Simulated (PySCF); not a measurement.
# F2Mg (SMILES [F][Mg][F]): properties at several levels of theory

**Molecular properties.** Dipole moment: 0.00 D (PBE/def2-TZVPD, PySCF) [1]. Dipole moment: 0.00 D (PBE/def2-TZVPD, PySCF) [2]. Dipole moment: 0.00 D (PBE0/def2-TZVPD, PySCF) [1]. Dipole moment: 0.00 D (ωB97X/def2-TZVPD, PySCF) [2]. Highest occupied level: -8.35 eV (PBE/def2-TZVPD, PySCF) [1]. Highest occupied level: -8.36 eV (PBE/def2-TZVPD, PySCF) [2]. Highest occupied level: -10.28 eV (PBE0/def2-TZVPD, PySCF) [1]. Highest occupied level: -12.88 eV (ωB97X/def2-TZVPD, PySCF) [2]. Mean static polarisability: 20.8 bohr³ (PBE/def2-TZVPD, PySCF) [1]. Mean static polarisability: 20.7 bohr³ (PBE/def2-TZVPD, PySCF) [2]. Mean static polarisability: 18.0 bohr³ (PBE0/def2-TZVPD, PySCF) [1]. Mean static polarisability: 18.0 bohr³ (ωB97X/def2-TZVPD, PySCF) [2]. Orbital gap: 5.84 eV (PBE/def2-TZVPD, PySCF) [2]. Orbital gap: 5.81 eV (PBE/def2-TZVPD, PySCF) [1]. Orbital gap: 8.50 eV (PBE0/def2-TZVPD, PySCF) [1]. Orbital gap: 13.09 eV (ωB97X/def2-TZVPD, PySCF) [2].

[1] gas phase, geometry ωB97X-D3(BJ)/def2-TZVP. [2] gas phase, geometry PBE0-D3(BJ)/def2-TZVP.

Read each number with its level of theory.
